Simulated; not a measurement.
# Zr₆BeAl₂, settings compared

The command:

```bash
dft run input.yaml --threads 1 --pin off --max-ram 2560MiB --backend cpu --events-out ev --progress --plain --runs-dir out
```

input.yaml:

```yaml
crystal:
  lattice:
    - [7.812542, 0.0, 0.0]
    - [-3.906271, 6.765862, 0.0]
    - [0.0, 0.0, 3.314415]
  atoms:
    - { symbol: Zr, position: [0.2531, 0.0, 0.5] }
    - { symbol: Zr, position: [0.7469, 0.7469, 0.5] }
    - { symbol: Zr, position: [0.0, 0.2531, 0.5] }
    - { symbol: Al, position: [0.3333, 0.6667, 0.5] }
    - { symbol: Al, position: [0.6667, 0.3333, 0.5] }
    - { symbol: Be, position: [0.0, 0.0, 0.0] }
    - { symbol: Zr, position: [0.6035, 0.0, 0.0] }
    - { symbol: Zr, position: [0.3965, 0.3965, 0.0] }
    - { symbol: Zr, position: [0.0, 0.6035, 0.0] }
  symmetry: { tolerance: 0.0003 }
kpoints:
  mp_grid: { grid: [3, 3, 5], shift: [0, 0, 0] }
magnetization:
  spin_polarized: false
scf:
  occupations: { method: fermi_dirac, width: 0.0124 }
hamiltonian:
  pseudopotentials: { kind: paw }
  xc: pbe
basis:
  ecutwfc: 420
output:
  forces: true
  stress: true
  eigenvalues: true
  write_density: true
  write_potential: true
  elf: true
  volumetric_format: npy
```

Origin of the cell: a known structure type with other elements, at an estimated volume, so it need not be a known compound.

Output of this run (shortened):

```
SCF iter   1: F=—  HF=-26272.735242 eV  Δρ=3.96e-3  dr2=2.94e-2
SCF iter   2: F=—  HF=-26272.732731 eV  Δρ=2.18e-3  dr2=9.12e-3  defer=17
SCF iter   3: F=—  HF=-26272.731881 eV  Δρ=6.48e-4  dr2=8.88e-4  defer=22
SCF iter   4: F=—  HF=-26272.731768 eV  Δρ=1.61e-4  dr2=7.36e-5  defer=22
SCF iter   5: F=—  HF=-26272.731873 eV  Δρ=6.70e-5  dr2=2.29e-5  defer=22
SCF iter   6: F=—  HF=-26272.731870 eV  Δρ=1.29e-5  dr2=8.22e-7  defer=22
SCF iter   7: F=-26272.731870 eV  HF=-26272.731870 eV  Δρ=1.99e-6  dr2=1.40e-8
SCF 1 converged in 7 iterations: F = -26272.731870 eV  dr2 = 1.40e-8
SCF converged after 7 iterations
Free energy (F): -26272.731870 eV
Harris-Foulkes:  -26272.731870 eV  (|F-HF|=9.41e-9)
Internal energy: -26272.722256 eV  (E = F + TS)
E sigma→0 (E₀):  -26272.727063 eV
Entropy (-TS):   -0.009613 eV (-1.068 meV/atom)
Fermi energy:    12.636274 eV
--- Per-component energies (eV) ---
  E_band       = -589.007522
  E_kinetic    = 2067.375617
  E_local      = -4180.987243  (includes V_loc(G=0)·N_el)
  E_nonlocal   = 507.713587
  E_hartree    = 1367.709279
  E_xc         = -1070.713826
  E_vxc        = -1226.222640  (∫ρ·V_xc dr)
  E_paw        = -18719.500291  (= ΣΔE_a)
  E_vpaw       = -492.304046  (= ΣTr[D̂ρ^β])
  E_aug_tail   = 0.000140  (compensation charges beyond the density's cutoff)
  E_ewald      = -6244.319519
  E_smearing   = -0.009613  (= −TS)
  Σ components = -26272.731870   (vs F -26272.731870, Δ=0.00e0)
--- Forces (eV/Å), atoms counted from 1 ---
  atom   1  Zr     0.058842     0.000000    -0.000000
  atom   2  Zr    -0.029421    -0.050958    -0.000000
  atom   3  Zr    -0.029421     0.050958    -0.000000
  atom   4  Al     0.000000    -0.000000     0.000000
  atom   5  Al     0.000000     0.000000     0.000000
  atom   6  Be    -0.000000     0.000000     0.000000
  atom   7  Zr     0.052880    -0.000000     0.000000
  atom   8  Zr    -0.026440    -0.045795     0.000000
  atom   9  Zr    -0.026440     0.045795    -0.000000
  max |Σ_I F_I| component: 5.20e-17 eV/Å
--- Stress (GPa, compression-positive) ---
        3.256706       0.000000      -0.000000
        0.000000       3.256706       0.000000
       -0.000000       0.000000       4.961338
  P = ⅓ Tr σ = 3.8249 GPa (38.249 kbar)
```

The same input was run again with these changes:

1. `scf.algorithm` default → direct_min
2. `kpoints.mp_grid.shift` [0, 0, 0] → [0.5, 0.5, 0.5]; `basis.xc_grid` default → 1
3. `kpoints.mp_grid.grid` [3, 3, 5] → [4, 4, 8]; `hamiltonian.xc` pbe → pbesol
4. `crystal.lattice` scaled; `scf.max_iter` default → 80

```json
{"run": "base", "end": "converged", "SCF iterations": "7", "P (GPa)": "3.82", "max force component (eV/Å)": "0.059", "moment (μB)": "–", "ΔE(σ→0) (meV/atom)": "0"}
{"run": "1", "end": "converged", "SCF iterations": "7", "P (GPa)": "3.82", "max force component (eV/Å)": "0.059", "moment (μB)": "–", "ΔE(σ→0) (meV/atom)": "0.00"}
{"run": "2", "end": "converged", "SCF iterations": "8", "P (GPa)": "4.62", "max force component (eV/Å)": "0.083", "moment (μB)": "–", "ΔE(σ→0) (meV/atom)": "-3.91"}
{"run": "3", "end": "converged", "SCF iterations": "7", "P (GPa)": "0.91", "max force component (eV/Å)": "0.077", "moment (μB)": "–", "ΔE(σ→0) (meV/atom)": "–"}
{"run": "4", "end": "converged", "SCF iterations": "64", "P (GPa)": "-1.42", "max force component (eV/Å)": "0.047", "moment (μB)": "–", "ΔE(σ→0) (meV/atom)": "–"}
```

Energies are compared only where functional, datasets, charge and starting cell are the same.

Not properties of the system: run 4 (a lattice typed in bohr).

Caveats of the base run: no moments, though an odd count or open d shells may carry them; the k mesh is coarse if the cell is a metal.

Run 2: the k mesh keeps only part of the crystal's symmetry.

The base run took 6 s on 1 thread of Intel(R) Xeon(R) Platinum 8488C (Sapphire Rapids), on a shared host, peak memory 0.44 GiB, from the program's own first density.
